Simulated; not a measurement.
The relaxed structure here is a generated cell of TiAl3: the first start was made by placing the elements on the sites of a structure type, and the end was not matched to a known phase here, so it may be hypothetical. Known forms of TiAl3 include space group No. 139.

The end point of a relaxation of TiAl₃. Space group Pnma (No. 62). Computed with PBE (plane waves to 420 eV, PAW, scalar-relativistic).

```cif
data_Al12Ti4
_chemical_formula_sum 'Al12 Ti4'
_space_group_name_H-M_alt 'Pnma'
_space_group_IT_number 62
_space_group_name_Hall '-P 2ac 2n'
_cell_length_a 7.29318
_cell_length_b 2.89307
_cell_length_c 12.62701
_cell_angle_alpha 90.000
_cell_angle_beta 90.000
_cell_angle_gamma 90.000
loop_
_atom_site_label
_atom_site_type_symbol
_atom_site_symmetry_multiplicity
_atom_site_Wyckoff_symbol
_atom_site_fract_x
_atom_site_fract_y
_atom_site_fract_z
_atom_site_occupancy
Al1 Al 4 c 0.23578 0.75000 0.20456 1
Al2 Al 4 c 0.43091 0.25000 0.35155 1
Al3 Al 4 c 0.22771 0.25000 0.01106 1
Ti1 Ti 4 c 0.04884 0.25000 0.37373 1
```

| Quantity | Result |
|---|---|
| Volume per atom | 16.65 Å³ |
| Band gap | zero (metallic) |
| Density of states at the Fermi level | about 0.76 states/eV/atom (0.05 eV Fermi–Dirac broadening, 7×16×4 k-mesh) |
| Shortest distances | Al–Al 2.74 Å; Al–Ti 2.76 Å; Ti–Ti 2.89 Å |
| k-mesh | 7×16×4 |

Band energies at high-symmetry points (eV from the Fermi level; labels of this space group; no spin-orbit coupling), from −5 eV up to 1.2 eV:

```tsv
point	energies
Γ	-4.84 -4.44 -4.14 -3.33 -3.26 -2.39 -1.44 -1.28 -1.26 -1.18 -0.67 -0.66 -0.44 -0.43 -0.20 0.11 0.90
X	-3.79 -3.79 -2.90 -2.90 -2.75 -2.75 -2.31 -2.31 -1.19 -1.19 -1.13 -1.13 -0.78 -0.78 -0.09 -0.09 0.95 0.95
S	-4.80 -4.80 -4.80 -4.80 -3.83 -3.83 -3.83 -3.83 -2.43 -2.43 -2.43 -2.43 -1.88 -1.88 -1.88 -1.88 -1.12 -1.12 -1.12 -1.12 -0.47 -0.47 -0.47 -0.47 0.47 0.47 0.47 0.47 0.98 0.98 0.98 0.98
Y	-4.02 -4.02 -3.68 -3.68 -3.21 -3.21 -3.05 -3.05 -2.81 -2.81 -1.96 -1.96 -1.53 -1.53 -1.37 -1.37 -1.04 -1.04 -0.91 -0.91 0.02 0.02 0.17 0.17 0.65 0.65 0.74 0.74 1.01 1.01
Z	-4.78 -4.78 -3.51 -3.51 -2.91 -2.91 -1.40 -1.40 -1.11 -1.11 -0.58 -0.58 -0.49 -0.49 -0.14 -0.14 1.12 1.12
U	-4.60 -4.60 -4.12 -4.12 -3.19 -3.19 -3.05 -3.05 -2.15 -2.15 -1.59 -1.59 -0.59 -0.59 -0.58 -0.58 0.06 0.06 0.97 0.97
R	-4.88 -4.88 -4.88 -4.88 -3.52 -3.52 -3.52 -3.52 -2.98 -2.98 -2.98 -2.98 -1.58 -1.58 -1.58 -1.58 -0.89 -0.89 -0.89 -0.89 -0.62 -0.62 -0.62 -0.62 0.63 0.63 0.63 0.63 0.82 0.82 0.82 0.82
T	-4.44 -4.44 -4.26 -4.26 -3.93 -3.93 -3.57 -3.57 -2.82 -2.82 -2.40 -2.40 -1.95 -1.95 -1.87 -1.87 -1.11 -1.11 -0.92 -0.92 -0.72 -0.72 -0.58 -0.58 0.27 0.27 0.34 0.34 0.90 0.90 1.11 1.11
```

No spin polarisation in the result.

The run could not lose the symmetry of its start, so the end can be a saddle point.

It was reached from a disturbed copy of a P6₃22 (No. 182) cell, against which it lies -0.22 eV/atom.
